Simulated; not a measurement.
Input file for the program:

Input:
```yaml
crystal:
  lattice:
    - [0.0, 2.7921878536, 2.7921878536]
    - [2.7921878536, 0.0, 2.7921878536]
    - [2.7921878536, 2.7921878536, 0.0]
  atoms:
    - { symbol: Ag, position: [0.0, 0.0, 0.0] }
    - { symbol: Zr, position: [0.5, 0.5, 0.5] }
kpoints:
  mp_grid: { grid: [9, 9, 9] }
  band_path:
    path:
      - [[0.0, 0.0, 0.0], [0.5, 0.0, 0.5], [0.625, 0.25, 0.625]]  # Γ-X-U
      - [[0.375, 0.375, 0.75], [0.0, 0.0, 0.0], [0.5, 0.5, 0.5], [0.5, 0.25, 0.75], [0.5, 0.0, 0.5]]  # K-Γ-L-W-X
    npoints: 12
basis: { xc_grid: 2 }
hamiltonian:
  xc: pbesol
  pseudopotentials: { paw: { folder: ./paw }, kind: paw_fr }
magnetization: { noncollinear: true, spin_orbit: true }
scf:
  n_extra_bands: 13
  convergence: { dr2_threshold: 0.0000000001 }
  occupations: { method: gaussian, width: 0.05 }
output: { eigenvalues: true }
```

Output (shortened):

```
Pseudopotential: Ag, paw, valence charge 19
Pseudopotential: Zr, paw, valence charge 12
Functional definition: PBEsol
non-collinear run that drives no moment, with spin-orbit …
Crystal: 2 atoms, lattice volume = 43.538 Å³
Basis set: ecut = 420 eV, 869 PW (Γ), exchange–correlation on 54×54×54 points (8 copies of the dense FFT grid, shifted against one another)
Bands: 44, of which v1, the nominal top of the filled ones, is band 31 counted from 1 (30 counted from 0)
Symmetry: 48 space group operations + 48 with time reversal
k-points: 35 of 729
Projection manifold: j_resolved (fully-relativistic pseudo-atomic orbitals)
SCF iter   1: F=—  HF=-11656.612972 eV  |F-HF|=—  |Δ(HF+E_count)|=         —  Δρ=1.94e-1  dr2=2.25e1  dr2_m=0.00e0 (ungated)  ethr=3.10e-3  |M|=0.00e0 ∫|m|=0.00e0 μB  |m|>n=0.0e0 m-floor=0.0e0 τ_xc=0.0e0  β_m=0.30  ⟨swp⟩=7.5  Hψ=3724  notcnv=0  defer=16
preconditioner: auto → none
SCF iter   2: F=—  HF=-11654.403850 eV  |F-HF|=—  |Δ(HF+E_count)|=    2.21e0  Δρ=9.26e-2  dr2=4.44e0  dr2_m=0.00e0 (ungated)  ethr=3.10e-3  |M|=0.00e0 ∫|m|=0.00e0 μB  |m|>n=0.0e0 m-floor=0.0e0 τ_xc=0.0e0  β_m=0.26  ⟨swp⟩=3.4  Hψ=1991  notcnv=0  defer=214
preconditioner: auto → Kerker (q_TF=auto, 2.578 Å⁻¹)
spin=Noncollinear: Kerker preconditioning applied to the charge; magnetization (m_x, m_y, m_z) channels mix plain (no charge-response kernel on spin).
SCF iter   3: F=—  HF=-11653.314256 eV  |F-HF|=—  |Δ(HF+E_count)|=    1.09e0  Δρ=3.18e-2  dr2=5.06e-1  dr2_m=0.00e0 (ungated)  ethr=3.10e-3  |M|=0.00e0 ∫|m|=0.00e0 μB  |m|>n=0.0e0 m-floor=0.0e0 τ_xc=0.0e0  β_m=0.63  ⟨swp⟩=2.3  Hψ=1317  notcnv=0  defer=192
SCF iter   4: F=—  HF=-11653.342820 eV  |F-HF|=—  |Δ(HF+E_count)|=   2.86e-2  Δρ=3.71e-2  dr2=8.46e-1  dr2_m=0.00e0 (ungated)  ethr=1.63e-3  |M|=0.00e0 ∫|m|=0.00e0 μB  |m|>n=0.0e0 m-floor=0.0e0 τ_xc=0.0e0  β_m=0.68  ⟨swp⟩=3.8  Hψ=1646  notcnv=0  defer=192
SCF iter   5: F=—  HF=-11653.250315 eV  |F-HF|=—  |Δ(HF+E_count)|=   9.25e-2  Δρ=2.31e-2  dr2=3.46e-1  dr2_m=0.00e0 (ungated)  ethr=1.63e-3  |M|=0.00e0 ∫|m|=0.00e0 μB  |m|>n=0.0e0 m-floor=0.0e0 τ_xc=0.0e0  β_m=0.84  ⟨swp⟩=1.4  Hψ=911  notcnv=0  defer=188
SCF iter   6: F=—  HF=-11653.200033 eV  |F-HF|=—  |Δ(HF+E_count)|=   5.03e-2  Δρ=1.15e-2  dr2=9.14e-2  dr2_m=0.00e0 (ungated)  ethr=1.11e-3  |M|=0.00e0 ∫|m|=0.00e0 μB  |m|>n=0.0e0 m-floor=0.0e0 τ_xc=0.0e0  β_m=0.69  ⟨swp⟩=1.6  Hψ=760  notcnv=0  defer=188
SCF iter   7: F=—  HF=-11653.183804 eV  |F-HF|=—  |Δ(HF+E_count)|=   1.62e-2  Δρ=4.07e-3  dr2=1.21e-2  dr2_m=0.00e0 (ungated)  ethr=2.95e-4  |M|=0.00e0 ∫|m|=0.00e0 μB  |m|>n=0.0e0 m-floor=0.0e0 τ_xc=0.0e0  β_m=0.53  ⟨swp⟩=1.9  Hψ=995  notcnv=0  defer=188
SCF iter   8: F=—  HF=-11653.181365 eV  |F-HF|=—  |Δ(HF+E_count)|=   2.44e-3  Δρ=6.04e-4  dr2=2.79e-4  dr2_m=0.00e0 (ungated)  ethr=3.92e-5  |M|=0.00e0 ∫|m|=0.00e0 μB  |m|>n=0.0e0 m-floor=0.0e0 τ_xc=0.0e0  β_m=0.63  ⟨swp⟩=2.0  Hψ=879  notcnv=0  defer=188
SCF iter  13: F=-11653.181302 eV  HF=-11653.181302 eV  |F-HF|=0.00e0  |Δ(HF+E_count)|=  1.56e-10  Δρ=2.38e-7  dr2=1.51e-11  dr2_m=0.00e0 (ungated)  ethr=1.00e-12  |M|=0.00e0 ∫|m|=0.00e0 μB  |m|>n=0.0e0 m-floor=0.0e0 τ_xc=0.0e0  ⟨swp⟩=9.5  Hψ=2950  notcnv=0
SCF 1 converged in 13 iterations: F = -11653.181302 eV  dr2 = 1.51e-11
NSCF: frozen V_eff on 74 k-points
SCF converged after 13 iterations
Magnetization: |M| = 0.0000 μB,  M = (+0.0000, +0.0000, +0.0000) μB
Absolute magnetization: 0.0000 μB (∫|m|)
  site 0: m = (+0.0000, +0.0000, +0.0000) μB, |m| = 0.0000 μB  (R = 1.15 Å)
  site 1: m = (+0.0000, +0.0000, +0.0000) μB, |m| = 0.0000 μB  (R = 1.15 Å)
Free energy (F): -11653.181302 eV
Harris-Foulkes:  -11653.181302 eV  (|F-HF|=0.00e0)
Internal energy: -11653.174533 eV  (E = F + TS)
E sigma→0 (E₀):  -11653.177917 eV
Entropy (-TS):   -0.006769 eV (-3.384 meV/atom)
Fermi energy:    14.077671 eV
--- Per-component energies (eV) ---
  E_band       = -416.162406
  E_kinetic    = 780.302104
  E_local      = -3285.511701  (includes V_loc(G=0)·N_el)
  E_nonlocal   = 109.331506
  E_hartree    = 1477.869336
  E_xc         = -311.065923
  E_vxc        = -382.434597  (∫ρ·V_xc dr)
  E_paw        = -6798.784183  (= ΣΔE_a)
  E_vpaw       = -593.588655  (= ΣTr[D̂ρ^β])
  E_aug_tail   = 0.000336  (compensation charges beyond the density's cutoff)
  E_ewald      = -3625.807443
  E_core_change = 0.491435  (= ΣΔE_core)
  E_smearing   = -0.006769  (= −TS)
  E_closure    =  0.000000  (closes the sum)
  Σ components = -11653.181302   (vs F -11653.181302, Δ=0.00e0)
  [band-id]    e_kinetic+e_local+e_nonlocal+2·e_hartree+e_vxc+e_vpaw+e_augmentation_tail = -416.162333   (vs E_band -416.162406, Δ=7.32e-5)
--- Band table (eV; the first three rows and the last of 35) ---
  k-point 0: bands = ["-78.7842", "-78.7842", "-45.8183", "-45.8183", "-40.6809", "-40.6809", "-40.6809", "-40.6809", "-35.3406", "-35.3406", "-14.5378", "-14.5378", "-12.7545", "-12.7545", "-12.7545", "-12.7545", "7.5030", "7.5030", "7.9083", "7.9083", …
  k-point 1: bands = ["-78.7842", "-78.7842", "-45.8185", "-45.8185", "-40.6813", "-40.6813", "-40.6809", "-40.6809", "-35.3391", "-35.3391", "-14.5444", "-14.5444", "-12.7675", "-12.7675", "-12.7588", "-12.7588", "7.7326", "7.7326", "7.9699", "7.9699", …
  k-point 2: bands = ["-78.7841", "-78.7841", "-45.8188", "-45.8188", "-40.6825", "-40.6825", "-40.6810", "-40.6810", "-35.3352", "-35.3352", "-14.5611", "-14.5611", "-12.8000", "-12.8000", "-12.7697", "-12.7697", "8.1181", "8.1181", "8.1295", "8.1295", …
  k-point 34: bands = ["-78.7841", "-78.7841", "-45.8195", "-45.8195", "-40.6835", "-40.6835", "-40.6827", "-40.6827", "-35.3279", "-35.3279", "-14.5973", "-14.5973", "-12.8444", "-12.8444", "-12.8225", "-12.8225", "8.1865", "8.1865", "8.2947", "8.2947", …
```

Cost: around 20 core-seconds (rough) on shared cores.

Space group Fm-3m (rock salt). The start of the workflow was typed in or built on a structure type; neither database checked (COD, Materials Project) lists it. COD files the formula under space group No. 129, so this cell is another polymorph or a model. Whether it is the stable phase at ambient conditions was not checked. The cell was relaxed with PBEsol under the symmetry of its start. At this level the phase is mechanically unstable. No spin polarisation was allowed. Its formation energy is positive at this level, so the cell may be metastable or incomplete.

Potentials: the earlier of the program's two PAW sets. The files were generated under PBE; for other functionals the program regenerates the frozen cores, and for LDA and PBEsol the local potential too.

The program is a plane-wave DFT code.
